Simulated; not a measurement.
The start is a relaxed NiO cell with every coordinate shifted by Gaussian noise of σ = 0.1 Å. The cell and all atomic positions are relaxed at zero pressure with r2SCAN (plane waves to 500 eV, PAW, scalar-relativistic). The first steps use a coarse 9×9×9 k-mesh.

Initial structure:
```
CELL_PARAMETERS angstrom
      0.00000     2.09432     2.09432
      2.09432     0.00000     2.09432
      2.09432     2.09432     0.00000
ATOMIC_POSITIONS crystal
  O  0.94920 0.09551 0.95470
  Ni 0.42336 0.49466 0.48101
```
Spin-polarised start, with parallel moments on Ni.

Task: What pressure does the first self-consistent step give?

Result: +10.0 GPa (positive: the cell is compressed).

Task: Which atoms feel the largest initial force, and how large is it?

Result: 2.15 eV/Å, on O1, Ni2 (atoms numbered as listed).

Task: How much energy is released per atom?

Result: 0.12 eV/atom.

Task: Is the parent structure recovered?

Result: It returns to the parent structure, Fm-3m (No. 225).

Task: How do the shortest distances between atoms change?

Result: The closest pairs of elements (up to four, under 3.6 Å), start → end: Ni–O 1.84 → 2.09 Å; O–O 2.96 → 2.96 Å; Ni–Ni 2.96 → 2.96 Å.

Task: Is the relaxed structure metallic? Give its gap.

Result: 0.82 eV, indirect (valence top at L, conduction bottom at Γ); its edges lie in opposite spin channels (no spin-orbit coupling).

Task: What magnetic moments remain?

Result: Net 1.00 μB/atom, ferromagnetic.

It ends as:

Space group Fm-3m (No. 225); a = b = c = 4.189 Å, α = β = γ = 90.00°

| atom | site | symmetry | x | y | z |
|---|---|---|---|---|---|
| O | 4a | m-3m | 0.0000 | 0.0000 | 0.0000 |
| Ni | 4b | m-3m | 0.5000 | 0.5000 | 0.5000 |
(The calculation used a cell of 2 atoms; values per cell refer to that cell.)

Final values are on a 13×13×13 k-mesh of the relaxed cell. Spin state reached: ferromagnetic (net 1.00 μB/atom), from parallel starting moments; other spin orders were not run from this start. Real NiO is an antiferromagnetic insulator. No Hubbard U is applied.
